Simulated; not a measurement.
Al₂HgSe₄:
```yaml
crystal:
  lattice:
    - [-2.90468, 2.90468, 5.41126]
    - [2.90468, -2.90468, 5.41126]
    - [2.90468, 2.90468, -5.41126]
  atoms:
    - { symbol: Al, position: [0.25000, 0.75000, 0.50000] }
    - { symbol: Al, position: [0.50000, 0.50000, 0.00000] }
    - { symbol: Hg, position: [0.00000, 0.00000, 0.00000] }
    - { symbol: Se, position: [0.13158, 0.59014, 0.99708] }
    - { symbol: Se, position: [0.40986, 0.40694, 0.54144] }
    - { symbol: Se, position: [0.59306, 0.13449, 0.00292] }
    - { symbol: Se, position: [0.86551, 0.86842, 0.45856] }
```

Relaxed with r²SCAN. Independent-particle spectrum: no excitons, no local fields, no scissors shift; 0.1 eV broadening; ε₁ of the summed bands alone.

### Question
Tabulate the dielectric function from r²SCAN in a plane-wave PAW code.

### Answer


| E (eV) | ε₁ xx | ε₂ xx | ε₁ zz | ε₂ zz |
|---|---|---|---|---|
| 0.0 | 6.77 | 0.00 | 6.43 | 0.00 |
| 0.3 | 6.80 | 0.00 | 6.46 | 0.00 |
| 0.6 | 6.87 | 0.00 | 6.52 | 0.00 |
| 0.9 | 7.01 | 0.00 | 6.64 | 0.00 |
| 1.2 | 7.23 | 0.00 | 6.83 | 0.00 |
| 1.5 | 7.56 | 0.00 | 7.11 | 0.00 |
| 1.8 | 8.15 | 0.01 | 7.56 | 0.00 |
| 2.1 | 8.90 | 0.68 | 8.42 | 0.36 |
| 2.4 | 9.42 | 1.09 | 9.03 | 0.95 |
| 2.7 | 10.72 | 1.99 | 9.64 | 2.14 |
| 3.0 | 12.09 | 5.49 | 10.41 | 4.56 |
| 3.3 | 6.89 | 8.55 | 6.82 | 6.00 |
| 3.6 | 5.98 | 5.90 | 6.13 | 4.29 |
| 3.9 | 3.78 | 5.39 | 6.27 | 3.39 |
| 4.2 | 5.91 | 3.23 | 6.75 | 4.20 |
| 4.5 | 7.20 | 5.04 | 7.79 | 4.53 |
| 4.8 | 6.83 | 5.97 | 7.80 | 5.78 |
| 5.1 | 6.38 | 7.00 | 6.73 | 7.33 |
| 5.4 | 6.02 | 7.11 | 6.62 | 7.90 |
| 5.7 | 4.97 | 9.69 | 5.62 | 8.95 |
| 6.0 | 3.00 | 7.95 | 3.20 | 10.96 |
| 6.3 | 2.71 | 8.55 | 1.35 | 8.80 |
| 6.6 | 1.97 | 7.91 | 0.73 | 7.72 |
| 6.9 | 1.10 | 8.34 | 0.58 | 7.54 |
| 7.2 | 0.16 | 8.03 | 0.10 | 7.60 |
| 7.5 | -1.49 | 7.54 | -1.64 | 6.67 |
| 7.8 | -1.82 | 6.60 | -1.18 | 5.54 |
| 8.1 | -2.09 | 5.85 | -0.87 | 5.42 |
| 8.4 | -1.99 | 4.82 | -1.85 | 5.32 |
| 8.7 | -1.97 | 4.52 | -2.01 | 4.22 |
| 9.0 | -2.11 | 4.19 | -1.50 | 3.78 |
| 9.3 | -2.63 | 3.63 | -1.83 | 3.63 |
| 9.6 | -2.28 | 2.94 | -1.64 | 3.16 |
| 9.9 | -2.23 | 2.35 | -1.78 | 2.94 |
| 10.2 | -1.72 | 2.03 | -1.42 | 2.44 |
| 10.5 | -1.34 | 1.88 | -1.25 | 2.69 |
| 10.8 | -1.21 | 1.87 | -1.64 | 2.29 |
| 11.1 | -1.21 | 1.94 | -1.47 | 1.88 |
| 11.4 | -1.23 | 1.82 | -1.13 | 1.77 |
| 11.7 | -1.25 | 1.50 | -1.18 | 1.70 |
| 12.0 | -1.12 | 1.28 | -1.16 | 1.47 |

### Question
From ε at 3.4 eV (xx: 5.85 + 7.28i), find n, k, the normal reflectivity and the absorption coefficient.

### Answer
n = 2.76, k = 1.321, R = 30 %, α = 2kE/ħc = 460000 cm⁻¹.

With all bands, ε∞ without local fields is 6.86 (xx = yy), 6.52 (zz).

Space group I-4. The first step of the workflow began from a Materials Project structure, measured or hypothetical; the Crystallography Open Database files this formula in space group No. 82, but the cells were not matched. Its standing as an ambient phase is unchecked. The cell was relaxed with r²SCAN under the symmetry of its start; whether a distortion lowers the energy is not shown. Scalar-relativistic: spin–orbit coupling is off unless named, which matters more the heavier the elements.

Potentials: the later of the program's two PAW sets.
